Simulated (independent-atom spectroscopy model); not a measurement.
Ion backscattering of GdGe₂

Material: GdGe₂, density 7.623 g/cm³ (from a DFT-relaxed cell). Calculated for a thin film: kinematic factor at the mean atomic weight, Rutherford cross section in the laboratory frame with L'Ecuyer screening, area = atoms × cross section. Energy loss, isotope splitting and nuclear resonances are left out, resolution is ideal, and atoms about as light as the ion give no peak.

Conditions: 0.1 MeV ¹H ions, scattering angle 165°.

| energy (keV) | assignment | relative intensity | kinematic factor | cross section (b/sr) |
| --- | --- | --- | --- | --- |
| 94.7 | Ge | 54.3 | 0.9469 | 130 |
| 97.5 | Gd | 100.0 | 0.9751 | 480 |

Q: How do the shares of the listed intensity compare with the atomic fractions?

A: Gd: 64.8 % of the intensity, 33.3 % of the atoms; Ge: 35.2 % of the intensity, 66.7 % of the atoms. The Rutherford cross section grows roughly as Z².
